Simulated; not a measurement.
One stationary structure of MgRh. Space group Pm-3m (No. 221), CsCl type. All values below come from PBE (plane waves to 420 eV, PAW, scalar-relativistic).

```cif
data_MgRh
_chemical_formula_sum 'Mg1 Rh1'
_space_group_name_H-M_alt 'P 1'
_space_group_IT_number 1
_cell_length_a 3.12200
_cell_length_b 3.12200
_cell_length_c 3.12200
_cell_angle_alpha 90.000
_cell_angle_beta 90.000
_cell_angle_gamma 90.000
loop_
_space_group_symop_operation_xyz
  'x, y, z'
loop_
_atom_site_label
_atom_site_type_symbol
_atom_site_fract_x
_atom_site_fract_y
_atom_site_fract_z
_atom_site_occupancy
Mg1 Mg 0.00000 0.00000 0.00000 1
Rh1 Rh 0.50000 0.50000 0.50000 1
```

```json
{
  "volume_per_atom": "15.21 Å³",
  "density": "6.94 g/cm³",
  "shortest_distances": "Mg–Rh 2.70 Å; Mg–Mg 3.12 Å; Rh–Rh 3.12 Å",
  "k-mesh": "15×15×15"
}
```

No spin polarisation in the result.

The run could not lose the symmetry of its start.

All atoms sit on sites fixed by symmetry, so only the cell could relax.
